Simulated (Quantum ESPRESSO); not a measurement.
## Quadrupole interaction in BiClO (changed cell)

```yaml
crystal:
  lattice:
    - [3.89340, 0.00000, 0.00000]
    - [0.00000, 3.89340, 0.00000]
    - [0.00000, 0.00000, 7.49319]
  atoms:
    - { symbol: Bi, position: [0.00000, 0.50000, 0.83764] }
    - { symbol: Bi, position: [0.50000, 0.00000, 0.16236] }
    - { symbol: Cl, position: [0.50000, 0.00000, 0.65358] }
    - { symbol: Cl, position: [0.00000, 0.50000, 0.34642] }
    - { symbol: O, position: [0.00000, 0.00000, 0.00000] }
    - { symbol: O, position: [0.50000, 0.50000, 0.00000] }
```
The cell was made here from a computed Materials Project entry: Bi1 and its equivalents moved by 0.04 Å along (0.00, 0.00, 1.00), space group kept. The parent is BiClO in P4/nmm; whether this form has been observed was not checked. Stability against distortions was not tested.

Principal values are ordered |Vxx| ≤ |Vyy| ≤ |Vzz|, η = (Vxx − Vyy)/Vzz, and C_Q = eQVzz/h is given by its size. Cores are frozen. Against all-electron runs on small test molecules, this scheme's |Vzz| missed by −3 to −9 % on Cl, −2 to +6 % on O. Bi had no test against all-electron runs. Spin–orbit coupling is left out, a limit on Bi.

Quadrupole moments taken as inputs (sizes, barn, from the tables of PySCF and pymatgen): ²⁰⁹Bi 0.516, ³⁵Cl 0.0817, ¹⁷O 0.0256.

Question: What do the calculations give at each independent site (field gradients by a PBE PAW density (pw.x of a modified build of Quantum ESPRESSO, JTH datasets) with the all-electron reconstruction of Petrilli and co-workers, 25 Ha, k-mesh 6×6×3 through Γ)?…

Answer: 
```json
[
 {"site": "Bi (atoms 1, 2)", "site symmetry": "4mm", "Vzz (a.u.)": "-1.014", "η_Q": "0.00", "∣C_Q∣ (MHz)": "123 (²⁰⁹Bi)"},
 {"site": "Cl (atoms 3, 4)", "site symmetry": "4mm", "Vzz (a.u.)": "-0.308", "η_Q": "0.00", "∣C_Q∣ (MHz)": "5.92 (³⁵Cl)"},
 {"site": "O (atoms 5, 6)", "site symmetry": "-4m2", "Vzz (a.u.)": "-0.113", "η_Q": "0.00", "∣C_Q∣ (MHz)": "0.68 (¹⁷O)"}
]
```
